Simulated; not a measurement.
Data sheet: SbPt (DFT)

SbPt:
```
SbPt
1.0
    3.37352     0.00000     0.00000
    0.00000     3.37352     0.00000
    0.00000     0.00000     3.37352
Pt Sb
1 1
Direct
  0.00000   0.00000   0.00000
  0.50000   0.50000   0.50000
```

Space group Pm-3m (No. 221), CsCl type; conventional cell a = 3.374 Å, b = 3.374 Å, c = 3.374 Å, α = 90.00°, β = 90.00°, γ = 90.00°.

Method: the unnamed program at the PBEsol level (PAW). The cell and atoms are relaxed at this level. Other levels are named where they apply.

**Cell and energy**

```yaml
volume_per_atom: 19.20 Å³
density: 13.70 g/cm³
Formation energy from the elements (no fitted shifts): -0.075 eV/atom
```

**Electronic structure**

```yaml
electronic_character: metallic (no gap)
Density of states at the Fermi level: 0.48 states/eV per atom (mean over ±0.08 eV)
Gap with spin–orbit coupling: none (metallic)
```

**Mechanics**

```yaml
Bulk modulus (Birch–Murnaghan fit): 146 GPa
Pressure derivative B′: 4.6
Elastic constants (relaxed ions, GPa): C11 = 144, C12 = 147, C44 = 27.9
mechanical_stability: unstable (C has a negative eigenvalue)
```

**Phonons**

```yaml
highest_zone_centre_frequency: 42 cm⁻¹
zone_centre_stability: no imaginary mode at Γ
```

The cell is a constructed one: a structure type filled with these elements; neither database checked (COD, Materials Project) lists it. COD files the formula under space group No. 194. Whether it is the stable phase at ambient conditions was not checked. The cell was relaxed with PBEsol under the symmetry of its start. No spin polarisation was allowed. As this level gives no gap, shear constants depend on the k-mesh and smearing (Fermi–Dirac, 0.1 eV here). As this level gives no gap, phonon frequencies hold no LO–TO term and depend on the k-mesh and smearing (Fermi–Dirac, 0.1 eV here). The references are the lowest solids computed at this level, not always the standard phases. Spin–orbit coupling is left out wherever it is not named.

Potentials: the earlier of the program's two PAW sets. The files were generated under PBE; for other functionals the program regenerates the frozen cores, and for LDA and PBEsol the local potential too.
